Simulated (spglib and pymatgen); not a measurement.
# MgI₂ structure problem

This cell was written in a non-standard basis with a shifted origin.

```
MgI2
1.0
    3.73056    -1.85833    -0.48298
   -4.57938    -2.83125    -6.25367
   -0.31202     4.17630    -0.25480
I Mg
2 1
Direct
  0.30818   0.10868   0.04475
  0.50669   0.64052   0.90993
  0.40743   0.87460   0.47734
```

Problem. Determine the space group and list the independent atoms.

Solution. Trigonal, point group -3m, Pearson symbol hP3, CdI2 type structure; the primitive cell holds 3 atoms. Sites, in one of the equivalent choices of origin:

Space group P-3m1 (No. 164); a = b = 4.196 Å, c = 7.106 Å, α = β = 90.00°, γ = 120.00°

```json
[
 {"atom": "Mg", "site": "1a", "symmetry": "-3m.", "x": "0.0000", "y": "0.0000", "z": "0.0000"},
 {"atom": "I", "site": "2d", "symmetry": "3m.", "x": "0.3333", "y": "0.6667", "z": "0.2341"}
]
```

Structure: Materials Project mp-23205, relaxed with DFT. (spglib and pymatgen; tolerance 0.01 Å.)
